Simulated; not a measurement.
BaGaHO₂:
```
BaGaHO2
1.0
    3.97577     0.00000     0.00000
    0.00000     3.97577     0.00000
    0.00000     0.00000     3.84706
Ba Ga O H
1 1 2 1
Direct
  0.50000   0.50000   0.50000
  0.00000   0.00000   0.00000
  0.50000   0.00000   0.00000
  0.00000   0.50000   0.00000
  0.00000   0.00000   0.50000
```

Tensor components refer to the Cartesian frame of this cell.

Q: Give the high-frequency dielectric tensor and the Born effective charge tensors of the independent atoms from DFPT, the unnamed program at the PBEsol level (PAW).

A: 
ε∞:
```
5.66  0.00  0.00
0.00  5.66  0.00
0.00  0.00  7.93
```
Z* of atom 1 (Ba), rows: field, columns: displacement, in e:
```
2.61  0.00  0.00
0.00  2.61  0.00
0.00  0.00  3.09
```
Z* of atom 2 (Ga), rows: field, columns: displacement, in e:
```
3.64  0.00  0.00
0.00  3.64  0.00
0.00  0.00  3.71
```
Z* of atom 3 (O), rows: field, columns: displacement, in e:
```
-3.44   0.00   0.00
 0.00  -2.04   0.00
 0.00   0.00  -2.35
```
Z* of atom 5 (H), rows: field, columns: displacement, in e:
```
-0.77   0.00   0.00
 0.00  -0.77   0.00
 0.00   0.00  -2.09
```

Space group P4/mmm. The start of the workflow was typed in or built on a structure type; neither database checked (COD, Materials Project) lists it. Whether it is the stable phase at ambient conditions was not checked. Symmetry was held in the PBEsol relaxation; phonons show weakly imaginary modes. Scalar-relativistic: spin–orbit coupling is off unless named, which matters more the heavier the elements.

Potentials: the earlier of the program's two PAW sets. The files were generated under PBE; for other functionals the program regenerates the frozen cores, and for LDA and PBEsol the local potential too.
